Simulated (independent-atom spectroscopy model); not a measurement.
# Angle-resolved photoemission from 0.66 nm Cu on InP

Simulated: angle-resolved photoelectron peak ratio of a uniform film on a substrate, with effective attenuation lengths from TPP-2M inelastic mean free paths (nominal band gaps) corrected for elastic scattering by the single-scattering albedo, Dirac-Hartree-Slater cross sections, magic-angle geometry in the dipole approximation. Angles are from the surface normal. Film Cu (8.48 g/cm³) on InP (4.81 g/cm³), photon energy 1486.7 eV, peaks Cu 2p3/2 (film) and In 3d5/2 (substrate).

Attenuation lengths: 0.766 nm for the film peak in the film, 1.29 nm for the substrate peak in the film and 1.98 nm in the substrate.

The ratio is R = R∞·[1 − exp(−d/(L_f cos θ))]/exp(−d/(L_s cos θ)), with L_f and L_s the first two lengths and R∞ = 1.989 the ratio of the bulk signals, which holds the third.

| emission angle (°) | film/substrate ratio |
| --- | --- |
| 0 | 1.92 |
| 10 | 1.95 |
| 20 | 2.06 |
| 30 | 2.26 |
| 40 | 2.62 |
| 45 | 2.89 |
| 50 | 3.25 |
| 55 | 3.77 |
